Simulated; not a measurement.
LaBiS$_{2}$O in space group P4/nmm (No. 129; Pearson symbol tP10), plane-wave PAW LDA. The conduction-band minimum lies on the Γ–X line, 95 % of the way from Γ, with 4 equivalent valleys. Second derivatives d²E/dk² of the lowest band at one valley (eV·Å²), along Cartesian directions:

```tsv
direction	d²E/dk²
[100]	69.83
[010]	73.33
[001]	2.247
[110]	71.13
[101]	36.05
[011]	37.86
```

Task: Find the principal effective masses, the density-of-states mass and the conductivity mass.

Result: Off-diagonal terms follow from H_xy = H[110] − (H_xx + H_yy)/2, and m*/mₑ = 7.620 eV·Å² over each eigenvalue: 0.10, 0.11, 3.4. One valley's DOS mass (m₁m₂m₃)^(1/3) = 0.34, conductivity mass 3/(Σ 1/mᵢ) = 0.16 mₑ.

Task: What effective density of states Nc follows at 300 K for parabolic valleys?

Result: Nc = 2.509e19 × 4 × (0.34)^(3/2) ≈ 2.0e19 cm⁻³.

The first step of the workflow began from a Materials Project structure, measured or hypothetical; the Crystallography Open Database copy checked does not list it. Whether it is the stable phase at ambient conditions was not checked. Symmetry was held in the LDA relaxation; phonons show weakly imaginary modes. A crystal of weakly bound layers computed without a dispersion correction: the cell and the soft elastic constants depend strongly on that. Spin–orbit coupling is left out wherever it is not named.

Potentials: the earlier of the program's two PAW sets. The files were generated under PBE; for other functionals the program regenerates the frozen cores, and for LDA and PBEsol the local potential too.

Edges and masses are those of Kohn–Sham bands, whose gap is no quasiparticle gap.
